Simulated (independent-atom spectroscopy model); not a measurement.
Simulated ion backscattering from a thin film (Rutherford cross sections with L'Ecuyer screening, mean atomic weights, no energy loss or resonances); ideal resolution, and atoms about as light as the ion give no peak. Conditions: 2.3 MeV ⁴He ions, scattering angle 150°.

Q: Which composition gives this spectrum?

```csv
energy (keV),relative intensity
1237,4.3
1818,25.9
2065,100.0
```

In this model the signal per atom, relative to the largest, is 0.0427 for the peak at 1237, 0.259 for the peak at 1818, 1.00 for the peak at 2065.

A. LaMgCu₂
B. LaMgCu
C. La₂MgCu₂
D. LaMg₂Cu₉

A: B. Assignments: 1237 Mg, 1818 Cu, 2065 La. Intensity over signal per atom gives Mg 4.3/0.0427 ≈ 100, Cu 25.9/0.259 ≈ 100, La 100.0/1.00 ≈ 100, in the ratio 1 : 1 : 1.
